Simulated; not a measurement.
Co:
```
CELL_PARAMETERS angstrom
      2.46521     0.00000     0.00000
     -1.23261     2.13494     0.00000
      0.00000     0.00000     8.05069
ATOMIC_POSITIONS crystal
  Co 0.00000 0.00000 0.00000
  Co 0.00000 0.00000 0.50000
  Co 0.33333 0.66667 0.25000
  Co 0.66667 0.33333 0.75000
```
The run started spin-polarised and ended ferromagnetic.

Relaxed with r²SCAN+D4. Special points in fractions of this cell's reciprocal vectors: Γ (0.000, 0.000, 0.000); M (0.500, 0.000, 0.000); K (0.333, 0.333, 0.000); A (0.000, 0.000, 0.500); L (0.500, 0.000, 0.500); H (0.333, 0.333, 0.500).

### Question
List the band energies nearest the Fermi level at these points for r²SCAN+D4 in a plane-wave PAW code.

### Answer
In eV from the Fermi level; about four levels below and three above (degenerate sets whole), none deeper than 8.9 eV; … stands for higher levels left out; points with the same levels are listed once.

```tsv
k	below	above
Γ ↑	-2.03 -2.03 -1.62 -1.62 -0.59	6.08 15.05 …
M ↑	-1.35 -1.28 -1.28 -0.09	1.09 2.09 2.81
K ↑	-1.77 -1.64 -1.64 -1.63	4.62 4.62 5.21
A ↑	-1.80 -1.80 -1.80 -1.80	9.27 9.27 …
L ↑	-1.51 -1.51 -1.34 -1.34	0.80 0.80 2.51 2.51
H ↑	-1.70 -1.70 -1.53 -1.53	4.68 4.68 5.38 5.38
Γ ↓	-0.91 -0.91 -0.86 -0.86	0.42 0.42 0.68 0.68
M ↓	-1.10 -0.89 -0.10 -0.04	0.15 1.00 1.37
K ↓	-2.16 -2.16 -1.46 -0.13 -0.13	0.81 0.81 0.84 0.84
A ↓	-1.00 -1.00 -1.00 -1.00	0.57 0.57 0.57 0.57
L ↓	-0.79 -0.79 -0.46 -0.46	1.02 1.02 1.44 1.44
H ↓	-1.76 -1.76 -0.11 -0.11	0.47 0.47 1.10 1.10
```

Space group P6_3/mmc (dhcp (α-La type)). The workflow started from a Materials Project entry (that database holds measured and hypothetical structures alike). Its sites differ from those of the usual phase in this space group: another stacking or structure type. Symmetry was held in the r²SCAN+D4 relaxation; its stability against distortions is not shown here. The final state is ferromagnetic, chosen from 5 collinear starts compared on coarse meshes (ties went to the first, and starts can fall back to one state), not a proven ground state. Other orbital occupations within this spin state were not tried. For itinerant 3d metals, meta-GGAs of the SCAN family and hybrids are commonly reported to give too large moments. The pairwise dispersion correction was not fitted to metals.

Potentials: the later of the program's two PAW sets.
